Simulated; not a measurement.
# TeAs and its competing phases

Theory: DFT PBE, scalar-relativistic, plane waves, PAW. Settings: cutoff 420 eV, Γ-centred meshes spaced at most about 0.3 Å⁻¹, and about 0.25 Å⁻¹ or finer for metals (2π included), Gaussian smearing. No spin polarisation.

The zero of energy is the elements' standard structures at the same level; no fitted shifts are applied.

Temperature and zero-point effects are left out. Weakly bound directions are ill-defined at this level, which has no dispersion term (Te3As2 C2/m). These runs have no spin–orbit coupling, which can matter for Te. In TeAs P-6m2 an odd number of electrons in the primitive cell allows no gap without spin; a larger cell or a magnetic state could open one. The reference forms of As and Te are held partly by dispersion forces, which this level lacks.

The competitors are the elements and 3 reference phases of this chemical system (from databases or known types: Te3As2, TeAs, TeAs2), relaxed at the same level; other known phases may be missing.

The candidate was reached from: WC type (P-6m2).

```
Te As
1.0
     3.89310    0.00000    0.00000
    -1.94655    3.37153    0.00000
     0.00000    0.00000    3.95372
Te As
1 1
Cartesian
  1.9466 1.1238 1.9769
  0.0000 0.0000 0.0000
```

Question: Into what would it decompose?

Answer: Its formation energy is 0.270 eV/atom. The lowest competing mixture at this composition is this:

| phase | space group | source | share of atoms | ΔE_f (eV/atom) |
| --- | --- | --- | --- | --- |
| As | - | element | 0.1667 | -0.0010 |
| Te3As2 | C2/m (No. 12) | COD | 0.8333 | -0.016 |

The lowest database cell of As (-0.0010) lies slightly below the reference, hence the non-zero entry.

The mixture lies at -0.013 eV/atom, and the candidate lies 0.28 eV/atom above it. The candidate matches no cell in the subsets of the Crystallography Open Database and the Materials Project at hand. The margin is far too high for a likely synthesis. It has the tungsten carbide type.
